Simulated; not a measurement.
Phonons of LaN (rock salt) at Γ, L = (0.5, 0.0, 0.0), X = (0.5, 0.5, 0.0).

LaN (rock salt)

```xyz
2
Lattice="0.0000 2.6552 2.6552 2.6552 0.0000 2.6552 2.6552 2.6552 0.0000" Properties=species:S:1:pos:R:3 pbc="T T T"
La     2.6552     2.6552     2.6552
N      0.0000     0.0000     0.0000
```

Level of theory: PBE (plane waves to 420 eV, PAW, scalar-relativistic). DFPT wavenumbers on a 16×16×16 k mesh, in cm⁻¹ and rounded to 5; i marks imaginary ones, q is in fractions of the reciprocal vectors of the cell shown, and the three acoustic modes at Γ are left out. The program warned that its band solver left a few bands short of their tolerance. At this level the bands of LaN touch or barely overlap. LaN is run without spin polarisation. LaN was relaxed with its symmetry unable to fall. The relaxation of LaN began in P3_121 and ended in this group.

```json
[
 {"q": "Γ", "wavenumbers (cm⁻¹)": "205i (×3)"},
 {"q": "L = (0.5, 0.0, 0.0)", "wavenumbers (cm⁻¹)": "75 (×2), 210, 230 (×2), 460"},
 {"q": "X = (0.5, 0.5, 0.0)", "wavenumbers (cm⁻¹)": "85i (×2), 50i, 125 (×2), 225"}
]
```

The structure is unstable at this level: the lowest mode is 205i cm⁻¹ at Γ. LaN is known in this form, so the imaginary modes call for care: harmonic phonons leave out the anharmonic motion that can stabilise a crystal, and with bands that touch, soft modes can depend on the functional, the k mesh and the smearing, of which only one setting each was run.

Highest mode: 460 cm⁻¹ at L = (0.5, 0.0, 0.0).
